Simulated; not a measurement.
Input file for the program:

Input:
```yaml
crystal:
  lattice:
    - [2.817893701, 0.0, 0.0]
    - [-1.4089468505, 2.4403675303, 0.0]
    - [0.0, 0.0, 9.1706198708]
  atoms:
    - { symbol: Al, position: [0.0, 0.0, 0.0] }
    - { symbol: Al, position: [0.0, 0.0, 0.5] }
    - { symbol: Al, position: [0.3333333333, 0.6666666667, 0.25] }
    - { symbol: Al, position: [0.6666666667, 0.3333333333, 0.75] }
kpoints:
  mp_grid: { grid: [17, 17, 5] }
hamiltonian:
  xc: r2scan
  dispersion: d4
  pseudopotentials: { kind: paw }
scf:
  occupations: { method: gaussian, width: 0.1 }
relax:
  f_tol: 0.002
  max_steps: 60
  cell: { stress_tol: 0.015 }
output: { eigenvalues: true }
```

Output (shortened):

```
Pseudopotential: Al, paw, valence charge 3
Functional definition: r2SCAN
Crystal: 4 atoms, lattice volume = 63.064 Å³
Basis set: ecut = 500 eV, 1593 PW (Γ), exchange–correlation on 96×96×288 points (64 copies of the dense FFT grid, shifted against one another)
Bands: 10, of which v1, the nominal top of the filled ones, is band 6 counted from 1 (5 counted from 0)
Symmetry: 24 space group operations
Space group: P63/mmc (ITA 194), of the structure as read, at distance tolerance 4.0e-5 Å
k-points: 99 of 1445
SCF iter   1: F=—  HF=-2162.047329 eV  |F-HF|=—  |Δ(HF+E_count)|=         —  Δρ=3.37e-3  dr2=7.58e-3  dr2_τ=2.02e-2  ethr=1.77e-3  ⟨swp⟩=7.2  Hψ=8717  notcnv=0
preconditioner: auto → none
SCF iter   2: F=—  HF=-2162.074139 eV  |F-HF|=—  |Δ(HF+E_count)|=   2.68e-2  Δρ=2.86e-3  dr2=5.62e-3  dr2_τ=1.58e-5  ethr=6.32e-5  ⟨swp⟩=2.0  Hψ=2734  notcnv=0  defer=38
SCF iter   3: F=—  HF=-2162.073006 eV  |F-HF|=—  |Δ(HF+E_count)|=   1.13e-3  Δρ=4.52e-4  dr2=1.15e-4  dr2_τ=4.51e-6  ethr=4.69e-5  ⟨swp⟩=1.0  Hψ=952  notcnv=0  defer=38
SCF iter   4: F=—  HF=-2162.073009 eV  |F-HF|=—  |Δ(HF+E_count)|=   3.55e-6  Δρ=2.07e-4  dr2=2.32e-5  dr2_τ=4.10e-7  ethr=9.62e-7  ⟨swp⟩=1.9  Hψ=1351  notcnv=0  defer=38
SCF iter   5: F=—  HF=-2162.073023 eV  |F-HF|=—  |Δ(HF+E_count)|=   1.39e-5  Δρ=7.46e-5  dr2=1.46e-5  dr2_τ=5.14e-8  ethr=1.93e-7  ⟨swp⟩=2.0  Hψ=1391  notcnv=0  defer=38
SCF iter   6: F=—  HF=-2162.073019 eV  |F-HF|=—  |Δ(HF+E_count)|=   3.98e-6  Δρ=2.03e-5  dr2=3.11e-7  dr2_τ=8.44e-10  ethr=1.22e-7  ⟨swp⟩=2.1  Hψ=1396  notcnv=0  defer=38
SCF iter   7: F=-2162.073019 eV  HF=-2162.073019 eV  |F-HF|=5.90e-10  |Δ(HF+E_count)|=   8.29e-8  Δρ=2.20e-6  dr2=3.02e-9  dr2_τ=3.97e-11  ethr=8.33e-10  ⟨swp⟩=6.4  Hψ=5124  notcnv=0
SCF 1 converged in 7 iterations: F = -2162.073019 eV  dr2 = 3.02e-9
relax step   1: F+E_penalty+E_count = -2162.07301892 eV  Δ(F+E_penalty+E_count) = +0.000e0 eV  max|allowed force component| = 1.041e-17 eV/Å  Δτ_max = 0.0000 Å  P = +0.141 GPa  Ω = 63.064 Å³  (7 SCF iters, dr2 threshold 1.00e-7 eV, accepted)
Crystal: 4 atoms, lattice volume = 63.180 Å³
iter 1 solved again at ethr=1.71e-8 eV; its pass at ethr=3.10e-3 eV (dr2=2.05e-6 eV) is discarded
SCF iter   1: F=—  HF=-2162.073064 eV  |F-HF|=—  |Δ(HF+E_count)|=         —  Δρ=5.37e-5  dr2=1.98e-6  dr2_τ=1.19e-6  ethr=1.71e-8  ⟨swp⟩=2.1  Hψ=8037  notcnv=0
preconditioner: auto → none
SCF iter   2: F=—  HF=-2162.073063 eV  |F-HF|=—  |Δ(HF+E_count)|=   1.22e-6  Δρ=3.02e-5  dr2=6.21e-7  dr2_τ=4.46e-9  ethr=1.65e-8  ⟨swp⟩=2.0  Hψ=1586  notcnv=0
SCF iter   3: F=—  HF=-2162.073062 eV  |F-HF|=—  |Δ(HF+E_count)|=   3.37e-7  Δρ=8.62e-6  dr2=1.92e-7  dr2_τ=6.35e-10  ethr=5.17e-9  ⟨swp⟩=2.2  Hψ=1533  notcnv=0
SCF iter   4: F=-2162.073062 eV  HF=-2162.073062 eV  |F-HF|=1.73e-9  |Δ(HF+E_count)|=   5.38e-8  Δρ=2.08e-6  dr2=4.24e-9  dr2_τ=3.07e-11  ethr=7.46e-10  ⟨swp⟩=4.4  Hψ=3310  notcnv=0
SCF 2 converged in 4 iterations: F = -2162.073062 eV  dr2 = 4.24e-9
relax step   2: F+E_penalty+E_count = -2162.07306239 eV  Δ(F+E_penalty+E_count) = -4.346e-5 eV  max|allowed force component| = 8.674e-18 eV/Å  Δτ_max = 0.0000 Å  P = -0.032 GPa  Ω = 63.180 Å³  energy of the carried Pulay correction = -2.404e-6 eV  (4 SCF …
Crystal: 4 atoms, lattice volume = 63.160 Å³
iter 1 solved again at ethr=6.09e-10 eV; its pass at ethr=3.10e-3 eV (dr2=7.31e-8 eV) is discarded
SCF iter   1: F=—  HF=-2162.073065 eV  |F-HF|=—  |Δ(HF+E_count)|=         —  Δρ=1.01e-5  dr2=7.03e-8  dr2_τ=3.51e-8  ethr=6.09e-10  ⟨swp⟩=2.0  Hψ=7987  notcnv=0
preconditioner: auto → none
SCF iter   2: F=—  HF=-2162.073065 eV  |F-HF|=—  |Δ(HF+E_count)|=   1.71e-8  Δρ=5.72e-6  dr2=2.20e-8  dr2_τ=1.41e-10  ethr=5.86e-10  ⟨swp⟩=2.1  Hψ=1577  notcnv=0
SCF iter   3: F=—  HF=-2162.073065 eV  |F-HF|=—  |Δ(HF+E_count)|=   9.87e-9  Δρ=1.85e-6  dr2=9.32e-9  dr2_τ=2.94e-11  ethr=1.84e-10  ⟨swp⟩=2.3  Hψ=1492  notcnv=0
SCF iter   4: F=-2162.073065 eV  HF=-2162.073065 eV  |F-HF|=3.32e-11  |Δ(HF+E_count)|=   2.68e-9  Δρ=3.72e-7  dr2=1.12e-10  dr2_τ=9.34e-13  ethr=3.14e-11  ⟨swp⟩=2.3  Hψ=3463  notcnv=0
SCF 3 converged in 4 iterations: F = -2162.073065 eV  dr2 = 1.12e-10
relax step   3: F+E_penalty+E_count = -2162.07306534 eV  Δ(F+E_penalty+E_count) = -2.953e-6 eV  max|allowed force component| = 1.128e-17 eV/Å  Δτ_max = 0.0000 Å  P = -0.002 GPa  Ω = 63.160 Å³  energy of the carried Pulay correction = -1.987e-6 eV  (4 SCF …
Crystal: 4 atoms, lattice volume = 63.160 Å³
iter 1 solved again at ethr=8.96e-8 eV; its pass at ethr=3.10e-3 eV (dr2=1.08e-5 eV) is discarded
SCF iter   1: F=—  HF=-2162.073067 eV  |F-HF|=—  |Δ(HF+E_count)|=         —  Δρ=4.62e-7  dr2=1.27e-10  dr2_τ=7.36e-12  ethr=8.96e-8  ⟨swp⟩=3.0  Hψ=11411  notcnv=0
preconditioner: auto → none
SCF iter   2: F=—  HF=-2162.073067 eV  |F-HF|=—  |Δ(HF+E_count)|=   3.41e-7  Δρ=1.94e-7  dr2=2.08e-11  dr2_τ=1.27e-13  ethr=1.06e-12  ⟨swp⟩=2.9  Hψ=1887  notcnv=0
SCF iter   3: F=—  HF=-2162.073067 eV  |F-HF|=—  |Δ(HF+E_count)|=  7.73e-12  Δρ=7.76e-8  dr2=6.13e-12  dr2_τ=3.55e-14  ethr=1.00e-12  ⟨swp⟩=7.0  Hψ=4979  notcnv=0
SCF iter   4: F=-2162.073067 eV  HF=-2162.073067 eV  |F-HF|=0.00e0  |Δ(HF+E_count)|=  4.55e-13  Δρ=1.28e-8  dr2=6.53e-14  dr2_τ=2.13e-15  ethr=1.00e-12  ⟨swp⟩=4.2  Hψ=3218  notcnv=0
SCF 4 converged in 4 iterations: F = -2162.073067 eV  dr2 = 6.53e-14
relax step   4: F+E_penalty+E_count = -2162.07306684 eV  Δ(F+E_penalty+E_count) = -1.506e-6 eV  max|allowed force component| = 6.361e-18 eV/Å  Δτ_max = 0.0000 Å  P = -0.002 GPa  Ω = 63.160 Å³  stress off target by 4.74e-3 GPa  SCF on the basis re-selected at …
basis re-selected at this cell: Δ(F+E_penalty+E_count) = -1.506e-6 eV, ΔP =  0.000 GPa vs the last step
the relaxation is at rest under the 24 symmetry operations that the run kept from its start: a minimum is not shown …
SCF converged after 4 iterations
Stability not checked: this state was not tested for a lower state beside it, because too few of the mixer's solves of this state at the end of the SCF gave a …
Free energy (F): -2162.073067 eV
Harris-Foulkes:  -2162.073067 eV  (|F-HF|=0.00e0)
Internal energy: -2162.065858 eV  (E = F + TS)
E sigma→0 (E₀):  -2162.069462 eV
Entropy (-TS):   -0.007209 eV (-1.802 meV/atom)
Fermi energy:    8.460531 eV
--- Per-component energies (eV) ---
  E_band       = 43.190742
  E_kinetic    = 94.580923
  E_local      = 43.728905  (includes V_loc(G=0)·N_el)
  E_nonlocal   = 38.683718
  E_hartree    = 0.497530
  E_xc         = -147.898458
  E_vxc        = -126.012603  (∫ρ·V_xc dr)
  E_paw        = -1892.529105  (= ΣΔE_a)
  E_vpaw       = -13.718347  (= ΣTr[D̂ρ^β])
  E_aug_tail   = -0.000003  (compensation charges beyond the density's cutoff)
  E_vtau       = 4.933088  (kinetic-family band-sum trace: ∫τ·v_τ [+ j·A + Jᵃ·Aᵃ] dr)
  E_ewald      = -298.396066
  E_disp       = -0.492870  (pairwise vdW)
  E_core_change = -0.240432  (= ΣΔE_core)
  E_smearing   = -0.007209  (= −TS)
  E_closure    =  0.000000  (closes the sum)
  Σ components = -2162.073067   (vs F -2162.073067, Δ=0.00e0)
  [band-id]    e_kinetic+e_local+e_nonlocal+2·e_hartree+e_vxc+e_vpaw+e_augmentation_tail+e_vtau = 43.190742   (vs E_band 43.190742, Δ=-3.02e-8)
--- Forces (eV/Å), atoms counted from 1 ---
  atom   1  Al     0.00000000     0.00000000     0.00000000
  atom   2  Al     0.00000000     0.00000000     0.00000000
  atom   3  Al     0.00000000     0.00000000     0.00000000
  atom   4  Al     0.00000000     0.00000000     0.00000000
  max |Σ_I F_I| component: 9.25e-18 eV/Å
--- Stress (GPa, compression-positive) ---
       -0.004745       0.000000       0.000000
        0.000000      -0.004745       0.000000
        0.000000       0.000000       0.004568
  P = ⅓ Tr σ = -0.0016 GPa (-0.016 kbar)
--- Band table (eV; the first three rows and the last of 99) ---
  k-point 0: bands = ["-3.7191", "-1.8688", "-1.8654", "3.2671", "3.8828", "12.2535", "12.2561", "20.1453", "20.1453", "20.2318"]
  k-point 1: bands = ["-3.6445", "-2.5310", "-1.0599", "2.1821", "5.0982", "10.2887", "14.3196", "20.2009", "20.2009", "20.2907"]
  k-point 2: bands = ["-3.4211", "-3.0496", "-0.1121", "0.9721", "6.6992", "8.4338", "16.4602", "18.6240", "20.3653", "20.3653"]
  k-point 98: bands = ["4.5642", "4.5895", "4.9095", "4.9469", "6.0058", "6.2541", "7.6996", "7.9454", "8.8286", "9.2491"]
--- Relaxed structure (3 steps of the walk, 3 accepted, 1 SCFs on fresh bases) ---
  F+E_penalty+E_count = -2162.07306684 eV   max|allowed force component| = 6.361e-18 eV/Å   (the final SCF, on the basis selected at the relaxed cell)
  cell:  # Å, volume = 63.1603 Å³
    - [2.8187753389183965, 0.0, 0.0]
    - [-1.4093876694591982, 2.441131051064422, 0.0]
    - [0.0, 0.0, 9.17894390320725]
  atoms:
    - { symbol: Al, position: [0.0, 0.0, 0.0] }
    - { symbol: Al, position: [0.0, 0.0, 0.5] }
    - { symbol: Al, position: [0.3333333333333333, 0.6666666666666667, 0.25] }
    - { symbol: Al, position: [0.6666666666666667, 0.3333333333333333, 0.75] }
```

Cost: about 60 core-seconds (a rough figure) on shared cores.

Space group P6_3/mmc (dhcp (α-La type)). The workflow started from a Materials Project entry (that database holds measured and hypothetical structures alike); the Crystallography Open Database copy checked does not list it. It is not the phase usual at ambient conditions (space group No. 225). Symmetry was held in the r²SCAN+D4 relaxation; its stability against distortions is not shown here. The pairwise dispersion correction was not fitted to metals.

Potentials: the later of the program's two PAW sets.

The program is a plane-wave DFT code.
